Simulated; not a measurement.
# CaGeS3O12, one structure, two calculations

Cell: a Materials Project structure (computed, not necessarily an observed phase).

```cif
data_CaGeS3O12
_symmetry_space_group_name_H-M 'R3c:H'
_symmetry_Int_Tables_number 161
_cell_length_a 8.8737
_cell_length_b 8.8737
_cell_length_c 21.4863
_cell_angle_alpha 90.000
_cell_angle_beta 90.000
_cell_angle_gamma 120.000
loop_
_atom_site_label
_atom_site_type_symbol
_atom_site_symmetry_multiplicity
_atom_site_Wyckoff_symbol
_atom_site_fract_x
_atom_site_fract_y
_atom_site_fract_z
Ca Ca 6 a 0.0000 0.0000 0.3727
Ge Ge 6 a 0.0000 0.0000 0.6475
S S 18 b 0.9250 0.2870 0.5839
O11 O 18 b 0.1852 0.9870 0.3048
O17 O 18 b 0.7800 0.9222 0.6931
O23 O 18 b 0.9899 0.7571 0.4056
O29 O 18 b 0.9215 0.1144 0.5892
```

One atom of each set is listed; the run and its k-mesh use a cell of 34 atoms with edges of 8.81, 8.81, 8.81 Å.

First run. The numbers come from a DFT calculation (PBE, plane waves and PAW, scalar-relativistic, 420 eV cutoff, Γ-centred 3×3×3 k-points, Fermi–Dirac smearing 0.02 eV).

| site | V_zz (10²¹ V/m²) | η |
| --- | --- | --- |
| Ca | 2.90 | 0.00 |
| Ge | 0.14 | 0.00 |
| S | -4.50 | 0.34 |
| O11 | 12.54 | 0.15 |
| O17 | 17.61 | 0.34 |
| O23 | 12.75 | 0.09 |
| O29 | 16.74 | 0.48 |

Second run. The same atoms and settings, except that the functional is r2SCAN and the cutoff is 500 eV.

**Question.** Given the first result, estimate the second.

**Answer.** 

```json
{"site": "Ca", "V_zz": "2.95", "η": "0.00", "change of V_zz": "+0.05"}
{"site": "Ge", "V_zz": "0.12", "η": "0.00", "change of V_zz": "-0.02"}
{"site": "S", "V_zz": "-4.78", "η": "0.38", "change of V_zz": "-0.28"}
{"site": "O11", "V_zz": "12.88", "η": "0.16", "change of V_zz": "+0.34"}
{"site": "O17", "V_zz": "18.06", "η": "0.33", "change of V_zz": "+0.45"}
{"site": "O23", "V_zz": "13.14", "η": "0.10", "change of V_zz": "+0.39"}
{"site": "O29", "V_zz": "17.18", "η": "0.47", "change of V_zz": "+0.44"}
```

The largest change of V_zz is on O17, from 17.61 to 18.06. In per cent, |V_zz| changes by +2 on Ca, +6 on S, +3 on O (all sites that start above 0.5).

For the first run: The largest force is 0.7 eV/Å, so the atoms aren't at the calculated equilibrium and relaxing them would move these values.
For the second run: The largest force is 0.4 eV/Å, so the atoms aren't at the calculated equilibrium and relaxing them would move these values.

Run times: of two timed runs behind this (inputs of 34 atoms), the shorter needed 97 s of wall time and the longer 3.3 min, on one thread of Arm Neoverse V1. Launch command: `dft run input.yaml --threads 1 --pin off --max-ram 2560MiB --backend cpu --events-out ev --progress --plain --runs-dir out`. The hosts were shared, and the program was a development build.
